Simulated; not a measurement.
**How far is this TmH2 from the hull?**

The calculation used DFT PBE, scalar-relativistic, plane waves, PAW, and for the lanthanide a 4f-in-core norm-conserving potential. All cells share a 690 eV cutoff and Γ-centred k meshes spaced at most about 0.3 Å⁻¹ (about 0.25 or finer for metals, 2π included). No spin polarisation.

Energies over the elements count from the elements' standard structures at the same level (H₂ as a molecule), with no fitted energy shifts.

All energies are static (0 K, no zero-point motion). With hydrogen, zero-point motion can shift formation energies by some tens of meV/atom.

The competitors are the elements and 2 reference phases of this chemical system (from databases or known types: TmH2, TmH3), relaxed at the same level; other known phases may be missing.

The candidate was reached from: GdSe2 type (P4/nmm).

```
Tm H
1.0
     3.39581    0.00000    0.00000
     0.00000    3.39581    0.00000
     0.00000    0.00000    5.43728
Tm H
2 4
Direct
  0.00000 0.50000 0.73776
  0.50000 0.00000 0.26224
  0.00000 0.00000 0.00000
  0.50000 0.50000 0.00000
  0.00000 0.50000 0.33720
  0.50000 0.00000 0.66280
```

Task: Is it stable, and against what?

Result: Not the lowest form: another structure of the same formula lies lower. Its formation energy is -0.486 eV/atom. The lowest competing phase at this composition is this:

```
phase      space group             source  share of atoms  ΔE_f (eV/atom)
 TmH2  Fm-3m (No. 225)  Materials Project          1.0000          -0.686
```

The candidate lies 0.20 eV/atom above this phase. The candidate matches no cell in the subsets of the Crystallography Open Database and the Materials Project at hand. The margin is far too high for a likely synthesis. It has the Cu2Sb type.

The lanthanide is trivalent by construction, without f bands, f moments or other valences. The reference runs of the other elements, and any phases without the lanthanide, used 420 eV, which shifts energies against them by under 10 meV/atom. The lanthanide's reference is the lowest of its hcp, dhcp and fcc cells.
